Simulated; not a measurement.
SiS2:
```
CELL_PARAMETERS angstrom
     -2.77731     2.77731     4.34815
      2.77731    -2.77731     4.34815
      2.77731     2.77731    -4.34815
ATOMIC_POSITIONS crystal
  Si 0.75000 0.25000 0.50000
  Si 0.00000 0.00000 0.00000
  S  0.09261 0.12500 0.46761
  S  0.87500 0.34261 0.96761
  S  0.65739 0.62500 0.53239
  S  0.37500 0.90739 0.03239
```

Relaxed with r²SCAN. Special points in fractions of this cell's reciprocal vectors: Γ (0.000, 0.000, 0.000); X (0.000, 0.000, 0.500); P (0.250, 0.250, 0.250); N (0.000, 0.500, 0.000); M (0.500, 0.500, -0.500); S (0.352, 0.648, -0.352); S0 (-0.352, 0.352, 0.352); R (-0.204, 0.204, 0.500); G (0.500, 0.500, -0.204).

Q: List the band energies nearest the valence-band maximum at these points for DFT-r²SCAN with PAW potentials.

A: In eV from the valence-band maximum; about four levels below and three above (degenerate sets whole), none deeper than 8.9 eV; points with the same levels are listed once.

```tsv
k	below	above
Γ	-1.37 -1.37 -0.51 -0.51 -0.17	3.54 4.79 4.83
X	-0.75 -0.75 -0.23 -0.23	4.24 4.24 5.17 5.17
P	-0.58 -0.58 -0.49 -0.49	4.34 4.34 4.97 4.97
N	-1.04 -0.96 -0.31 -0.23	4.20 4.91 5.00
M	-1.87 -1.87 -0.18 -0.18	3.95 3.95 4.09 4.09
S	-1.64 -0.77 -0.53 0.00	3.75 4.33 4.48
R	-0.90 -0.90 -0.22 -0.22	4.19 4.19 5.25 5.25
```

Space group I-42d. The workflow started from a Materials Project entry (that database holds measured and hypothetical structures alike); the Crystallography Open Database files this formula in space group No. 122, but the cells were not matched. Its standing as an ambient phase is unchecked. Symmetry was held in the r²SCAN relaxation; its stability against distortions is not shown here.

Potentials: the later of the program's two PAW sets.
